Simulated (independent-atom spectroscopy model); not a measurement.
X-ray reflectivity of GaN / GaAs

Simulated: specular X-ray reflectivity by Parratt recursion with Névot-Croce roughness and Henke factors; no beam divergence or background; θ is the grazing angle of incidence, not 2θ. Photon energy 8047.8 eV; layers from the top.

```tsv
layer	density (g/cm³)	thickness (nm)	roughness of its top (nm)
GaN	5.73	13.6	0.29
GaAs	5.32	substrate	0.76
```

| θ (°) | log₁₀ R |
| --- | --- |
| 0.1 | -0.01 |
| 0.15 | -0.01 |
| 0.2 | -0.02 |
| 0.25 | -0.02 |
| 0.3 | -0.06 |
| 0.35 | -0.56 |
| 0.4 | -1.14 |
| 0.45 | -1.59 |
| 0.5 | -1.78 |
| 0.55 | -1.90 |
| 0.6 | -2.07 |
| 0.65 | -2.31 |
| 0.7 | -2.53 |
| 0.75 | -2.66 |
| 0.8 | -2.73 |
| 0.85 | -2.80 |
| 0.9 | -2.92 |
| 0.95 | -3.08 |
| 1 | -3.23 |
| 1.05 | -3.32 |
| 1.1 | -3.37 |
| 1.15 | -3.42 |
| 1.2 | -3.50 |
| 1.25 | -3.62 |
| 1.3 | -3.73 |
| 1.35 | -3.82 |
| 1.4 | -3.86 |
| 1.45 | -3.91 |
| 1.5 | -3.97 |
| 1.55 | -4.06 |
| 1.6 | -4.15 |
| 1.65 | -4.23 |
| 1.7 | -4.28 |
| 1.75 | -4.33 |
| 1.8 | -4.38 |
| 1.85 | -4.45 |
| 1.9 | -4.52 |
| 1.95 | -4.59 |
| 2 | -4.65 |
| 2.05 | -4.70 |

The reflectivity stays below one half from 0.35° on. Away from its ends the grid shows no minima deeper than 0.02 in log₁₀ R, and log₁₀ R is -4.7 at 2.05°.
